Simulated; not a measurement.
The relaxed structure here is a generated cell of WC: the first start was made by a random draw of sites in a space group, and the end was not matched to a known phase here, so it may be hypothetical. Known forms of WC include space group No. 187.

A relaxed structure of WC. Space group Cm (No. 8). Level of theory: PBEsol (plane waves to 420 eV, PAW, scalar-relativistic).

```cif
data_C4W4
_chemical_formula_sum 'C4 W4'
_space_group_name_H-M_alt 'P 1'
_space_group_IT_number 1
_cell_length_a 4.08107
_cell_length_b 4.08107
_cell_length_c 5.08380
_cell_angle_alpha 92.011
_cell_angle_beta 92.011
_cell_angle_gamma 89.364
loop_
_space_group_symop_operation_xyz
  'x, y, z'
loop_
_atom_site_label
_atom_site_type_symbol
_atom_site_fract_x
_atom_site_fract_y
_atom_site_fract_z
_atom_site_occupancy
C1 C 0.55327 0.55327 0.09696 1
C2 C 0.73883 0.73883 0.32703 1
C3 C 0.23465 0.23465 0.33367 1
C4 C 0.01013 0.01013 0.81497 1
W1 W 0.51199 0.03643 0.97246 1
W2 W 0.74487 0.24121 0.48745 1
W3 W 0.03643 0.51199 0.97246 1
W4 W 0.24121 0.74487 0.48745 1
```

| Property | Result |
|---|---|
| Volume per atom | 10.57 Å³ |
| Band gap | no gap (metallic) |
| Density of states at the Fermi level | about 0.36 states/eV/atom (0.05 eV Fermi–Dirac broadening, 12×12×9 k-mesh) |
| Shortest distances | C–C 1.55 Å; C–W 2.10 Å; W–W 2.73 Å |
| k-mesh | 12×12×9 |

Band energies at high-symmetry points (eV from the Fermi level; labels of this space group; no spin-orbit coupling), from −5 eV up to 3.0 eV:

| point | energies |
|---|---|
| Γ | -4.81 -4.42 -4.40 -3.93 -2.67 -1.85 -1.76 -0.66 0.34 0.90 1.15 1.53 2.06 2.52 |
| C | -4.37 -4.15 -3.95 -2.87 -1.93 -1.68 -1.64 -0.98 -0.79 0.06 0.43 0.92 1.36 2.40 2.59 |
| C2 | -4.37 -4.15 -3.95 -2.87 -1.93 -1.68 -1.64 -0.98 -0.79 0.06 0.43 0.92 1.36 2.40 2.59 |
| Y2 | -4.37 -4.15 -3.95 -2.87 -1.93 -1.68 -1.65 -0.98 -0.79 0.06 0.43 0.92 1.36 2.40 2.59 |
| M2 | -4.81 -4.54 -4.29 -3.98 -3.57 -3.14 -2.60 -1.23 -1.09 -0.33 0.69 1.07 1.26 1.93 2.14 |
| D | -4.80 -4.54 -4.30 -3.96 -3.57 -3.17 -2.57 -1.24 -1.08 -0.35 0.69 1.08 1.28 1.93 2.14 |
| D2 | -4.80 -4.54 -4.30 -3.96 -3.57 -3.17 -2.57 -1.24 -1.08 -0.35 0.69 1.08 1.28 1.93 2.14 |
| A | -4.47 -4.42 -3.91 -3.78 -2.82 -2.43 -2.34 -0.38 0.13 0.57 1.49 1.95 2.15 2.57 2.78 |

No spin polarisation in the result.

It was reached from a disturbed copy of a P4₂/mmc (No. 131) cell, against which it lies -2.44 eV/atom.
